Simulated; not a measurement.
Task: YCo₃B₂ in space group P6/mmm (No. 191; Co on 3g, Y on 1a, B on 2c) is relaxed with PBE (plane waves, PAW). What lattice parameters of the conventional cell result?

Result: a = 5.013 Å, c = 3.000 Å.

Task: Is it a metal or does it have a gap at this level?

Result: No gap at this level.

The workflow started from an entry of the Crystallography Open Database (COD). Whether it is the stable phase at ambient conditions was not checked. Symmetry was held in the PBE relaxation; its stability against distortions is not shown here. The workflow began spin-polarised and lost its moments. Spin–orbit coupling is left out wherever it is not named.

Potentials: the later of the program's two PAW sets.
